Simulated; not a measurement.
Relaxed SnTe (rock salt):

```yaml
crystal:
  lattice:
    - [0.00000, 3.20463, 3.20463]
    - [3.20463, 0.00000, 3.20463]
    - [3.20463, 3.20463, 0.00000]
  atoms:
    - { symbol: Te, position: [0.00000, 0.00000, 0.00000] }
    - { symbol: Sn, position: [0.50000, 0.50000, 0.50000] }
```

In each cell atom 2 (Sn, nearest neighbour Te at 3.205 Å; its periodic images, 4.5 Å or more away, move with it) moves by s·(0.000, 0.000, 1.000) (towards the nearest neighbour), the rest being held.

Level of theory: PBE (plane waves to 420 eV, PAW, scalar-relativistic). k mesh 10×10×10 (Γ-centred), Fermi-Dirac smearing 0.05 eV. The energy includes the smearing's −TS. SnTe was relaxed with its symmetry unable to fall. Spin-orbit coupling is left out, though Te is heavy. The PAW data are the program's earlier set. The zero of ΔE is the undisplaced structure.

| s (Å) | ΔE (meV/cell) |
|---|---|
| -0.320 | withheld |
| -0.256 | 10.9 |
| -0.192 | 1.7 |
| -0.128 | -0.8 |
| -0.064 | -0.5 |
| 0.000 | 0.0 |
| 0.064 | -0.5 |
| 0.128 | -0.8 |
| 0.192 | 1.7 |
| 0.256 | 10.9 |
| 0.320 | withheld |

Task: Fit an even polynomial form (powers 2, 4) to the given rows and predict ΔE at s = 0.320.

Result: Least squares on the 9 given rows: ΔE = (-114.2)·s² + (4285)·s⁴, in meV/cell with s in Å; root-mean-square residual 0.07 meV/cell. At 0.320 the fit gives 33.2 meV/cell; the calculation gives 31.1 meV/cell, so the extrapolation is off by 2.1 (+6.8 %). The quadratic term alone would give -11.7 meV/cell: it is negative, as the undisplaced cell is unstable along this move.

(For displaced atoms, the force is minus the slope of the energy, and its curvature is a force constant, which sets phonon frequencies.)
